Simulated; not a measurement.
Here is the system:

RbCrF6:
```yaml
crystal:
  lattice:
    - [3.73090, 2.15404, 2.48064]
    - [-3.73090, 2.15404, 2.48064]
    - [0.00000, -4.30807, 2.48064]
  atoms:
    - { symbol: Rb, position: [0.00000, 0.00000, 0.00000] }
    - { symbol: Cr, position: [0.50000, 0.50000, 0.50000] }
    - { symbol: F, position: [0.69661, 0.79388, 0.42051] }
    - { symbol: F, position: [0.30339, 0.20612, 0.57949] }
    - { symbol: F, position: [0.42051, 0.69661, 0.79388] }
    - { symbol: F, position: [0.57949, 0.30339, 0.20612] }
    - { symbol: F, position: [0.79388, 0.42051, 0.69661] }
    - { symbol: F, position: [0.20612, 0.57949, 0.30339] }
```
The run is spin-polarised, in the one order tried: ferromagnetic.

This is the r²SCAN-relaxed structure.

Q: All from DFT-r²SCAN with PAW potentials, unless another level is named. Predict the Bader charges.

A: Rb +0.95, Cr +2.48, F -0.57 e.

Space group R-3. The first step of the workflow began from a Materials Project structure, measured or hypothetical; the Crystallography Open Database copy checked does not list it. Its standing as an ambient phase is unchecked. The r²SCAN relaxation kept the symmetry of its start; whether a distortion lowers the energy is not shown. Magnetic state: ferromagnetic, the only order run, not a proven ground state. The cell computed holds one magnetic atom, so no antiferromagnetic order was within reach. Other orbital occupations within this spin state were not tried. No Hubbard U is applied.

Potentials: the later of the program's two PAW sets.
